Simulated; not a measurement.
# A C vacancy in diamond, 63 atoms, charge −1

Computed with DFT, PBEsol, PAW, plane waves.

Command:

```sh
dft run in.yaml --threads 2 --pin off --max-ram 30400MiB --runs-dir r --events-out ev --progress --plain --backend cuda --devices 0, --max-vram 18GiB
```

The input less its lattice and atoms (starting moments on atoms near the defect: 1 μB in all):

```yaml
crystal:
  symmetry: { detect: false }
kpoints:
  mp_grid: { grid: [1, 1, 1], shift: [0.25, 0.25, 0.25] }
hamiltonian:
  xc: pbesol
total_charge: -1
magnetization:
  spin_polarized: true
scf:
  occupations: { method: fermi_dirac, width: 0.01 }
relax:
  f_tol: 0.03
  max_steps: 80
  escape_saddle: false
  adjacent_minimum: "off"
output:
  forces: true
  eigenvalues: true
  populations: true
  charged_corrections: { epsilon: 5.7 }
```

Start:

```
C
1.0
     7.10761    0.00000    0.00000
     0.00000    7.10761    0.00000
     0.00000    0.00000    7.10761
C
63
Direct
  0.99939 0.00383 0.99879
  0.99962 0.00152 0.50439
  0.99903 0.49637 0.99964
  0.99961 0.49979 0.49952
  0.49995 0.00010 0.99731
  0.50138 0.00562 0.50032
  0.50652 0.49991 0.00058
  0.12203 0.12707 0.12599
  0.12580 0.12676 0.62637
  0.12619 0.63083 0.12714
  0.12025 0.62535 0.62897
  0.62801 0.12391 0.12152
  0.62072 0.11993 0.62729
  0.62641 0.62457 0.12909
  0.62880 0.62101 0.62601
  0.24656 0.24761 0.00066
  0.25255 0.24399 0.50152
  0.25087 0.75192 0.00031
  0.25233 0.75466 0.49854
  0.74732 0.25394 0.99997
  0.74945 0.25186 0.49870
  0.75940 0.75090 0.99656
  0.75026 0.74756 0.50245
  0.37726 0.37096 0.12316
  0.37742 0.37947 0.62960
  0.37106 0.88104 0.12793
  0.37634 0.87251 0.62616
  0.87719 0.37662 0.12834
  0.87777 0.37732 0.62750
  0.87644 0.86948 0.12180
  0.87501 0.88036 0.62345
  0.25321 0.00266 0.25040
  0.24803 0.99987 0.75006
  0.24937 0.50443 0.25053
  0.25254 0.50060 0.75206
  0.75166 0.00475 0.24811
  0.75031 0.00097 0.75262
  0.75077 0.50049 0.24704
  0.74677 0.50503 0.74981
  0.37411 0.12811 0.37557
  0.37655 0.12731 0.87335
  0.36975 0.61946 0.37885
  0.37404 0.62947 0.87661
  0.87725 0.12754 0.37321
  0.87934 0.12481 0.87706
  0.87313 0.62413 0.37356
  0.87434 0.62596 0.87071
  0.99768 0.25368 0.24936
  0.00005 0.24785 0.74640
  0.00205 0.74894 0.24961
  0.00169 0.74970 0.75429
  0.50079 0.25155 0.24970
  0.50254 0.24524 0.74981
  0.50145 0.75228 0.25282
  0.49735 0.74851 0.74804
  0.12537 0.37385 0.37324
  0.12148 0.37488 0.87472
  0.12246 0.87724 0.37620
  0.12269 0.87576 0.87100
  0.62731 0.37278 0.36983
  0.62388 0.37264 0.87709
  0.62703 0.87506 0.37009
  0.62585 0.87071 0.87535
```

Steps:

```
 step  energy less the first (eV)  largest force component (eV/Å)
start                       0.000                           3.251
    1                      -1.717                           1.496
    2                      -2.158                           0.079
    3                      -2.159                           0.014
```

A structure on the way, about -2.16 eV from the start:

```xyz
63
Lattice="7.1076 0.0000 0.0000 0.0000 7.1076 0.0000 0.0000 0.0000 7.1076" Properties=species:S:1:pos:R:3 pbc="T T T"
C     0.0013    0.0029    0.0004
C     0.0010    0.0020    3.5566
C     0.0003    3.5584    7.1062
C     0.0029    3.5571    3.5537
C     3.5579    0.0016    7.1067
C     3.5566    0.0049    3.5542
C     3.5548    3.5574    7.1074
C     0.8937    0.8947    0.8918
C     0.8884    0.8893    4.4405
C     0.8873    4.4432    0.8854
C     0.8965    4.4436    4.4404
C     4.4411    0.8880    0.8854
C     4.4431    0.8968    4.4410
C     4.4418    4.4437    0.8943
C     4.4962    4.4982    4.4942
C     1.7810    1.7830    0.0031
C     1.7893    1.7902    3.5620
C     1.7800    5.3315    7.1052
C     1.7871    5.3270    3.5485
C     5.3299    1.7817    7.1058
C     5.3252    1.7888    3.5489
C     5.3293    5.3307    0.0011
C     5.3222    5.3229    3.5603
C     2.6719    2.6743    0.8956
C     2.6171    2.6180    4.4995
C     2.6702    6.2285    0.8849
C     2.6703    6.2196    4.4407
C     6.2273    2.6712    0.8861
C     6.2188    2.6727    4.4413
C     6.2190    6.2209    0.8905
C     6.2243    6.2260    4.4404
C     1.7813    0.0067    1.7800
C     1.7800    0.0006    5.3289
C     1.7880    3.5668    1.7856
C     1.7868    3.5508    5.3228
C     5.3303    0.0003    1.7793
C     5.3294    0.0032    5.3281
C     5.3241    3.5511    1.7862
C     5.3227    3.5630    5.3203
C     2.6728    0.9005    2.6713
C     2.6703    0.8882    6.2254
C     2.6155    4.5032    2.6130
C     2.6706    4.4440    6.2155
C     6.2278    0.8871    2.6693
C     6.2201    0.8936    6.2190
C     6.2175    4.4431    2.6700
C     6.2244    4.4424    6.2235
C     0.0049    1.7830    1.7801
C     0.0005    1.7819    5.3284
C     7.1071    5.3305    1.7788
C     0.0022    5.3317    5.3283
C     3.5642    1.7892    1.7856
C     3.5506    1.7889    5.3223
C     3.5506    5.3258    1.7870
C     3.5605    5.3227    5.3197
C     0.8988    2.6742    2.6710
C     0.8867    2.6712    6.2258
C     0.8869    6.2288    2.6694
C     0.8915    6.2214    6.2185
C     4.5037    2.6142    2.6114
C     4.4431    2.6728    6.2168
C     4.4418    6.2192    2.6694
C     4.4415    6.2251    6.2223
```

End:

```
C
1.0
     7.10761    0.00000    0.00000
     0.00000    7.10761    0.00000
     0.00000    0.00000    7.10761
C
63
Cartesian
  0.0017 0.0030 7.1074
  0.0004 0.0017 3.5558
  0.0006 3.5593 7.1063
  0.0022 3.5567 3.5537
  3.5580 0.0018 7.1064
  3.5553 0.0036 3.5537
  3.5555 3.5567 0.0009
  0.8937 0.8949 0.8921
  0.8864 0.8879 4.4398
  0.8867 4.4428 0.8851
  0.8968 4.4438 4.4409
  4.4414 0.8881 0.8848
  4.4423 0.8981 4.4408
  4.4428 4.4440 0.8952
  4.4993 4.5005 4.4978
  1.7814 1.7826 0.0037
  1.7874 1.7889 3.5630
  1.7802 5.3317 7.1057
  1.7869 5.3263 3.5481
  5.3303 1.7814 7.1053
  5.3249 1.7883 3.5480
  5.3296 5.3307 0.0006
  5.3226 5.3237 3.5598
  2.6729 2.6740 0.8969
  2.6131 2.6144 4.5029
  2.6703 6.2293 0.8848
  2.6709 6.2193 4.4409
  6.2281 2.6715 0.8847
  6.2178 2.6722 4.4407
  6.2205 6.2220 0.8902
  6.2250 6.2261 4.4402
  1.7812 0.0065 1.7796
  1.7802 0.0010 5.3285
  1.7876 3.5658 1.7860
  1.7869 3.5510 5.3235
  5.3303 0.0010 1.7782
  5.3294 0.0035 5.3277
  5.3251 3.5510 1.7854
  5.3225 3.5626 5.3209
  2.6727 0.8997 2.6711
  2.6702 0.8877 6.2263
  2.6132 4.5057 2.6116
  2.6712 4.4437 6.2166
  6.2280 0.8878 2.6684
  6.2203 0.8933 6.2186
  6.2181 4.4439 2.6691
  6.2251 4.4430 6.2232
  0.0053 1.7827 1.7795
  7.1070 1.7813 5.3284
  7.1071 5.3315 1.7782
  0.0023 5.3309 5.3278
  3.5647 1.7888 1.7859
  3.5495 1.7882 5.3235
  3.5497 5.3263 1.7856
  3.5615 5.3236 5.3209
  0.8983 2.6740 2.6713
  0.8865 2.6714 6.2261
  0.8866 6.2290 2.6684
  0.8921 6.2218 6.2187
  4.5048 2.6141 2.6111
  4.4425 2.6722 6.2165
  4.4425 6.2195 2.6692
  4.4419 6.2262 6.2231
```

Self-consistency was reached.


Q: How much energy did the relaxation gain, and which atom moved most?

A: 2.16 eV in 3 steps, from a start with small random displacements; atom 42 (C) moved 0.13 Å, the median atom 0.03 Å (drift of the whole cell removed).

The moment started at 1 μB and ended at 3.0 μB; no other spin state is shown. The one k point has no symmetry partners, which can distort the end along one axis.
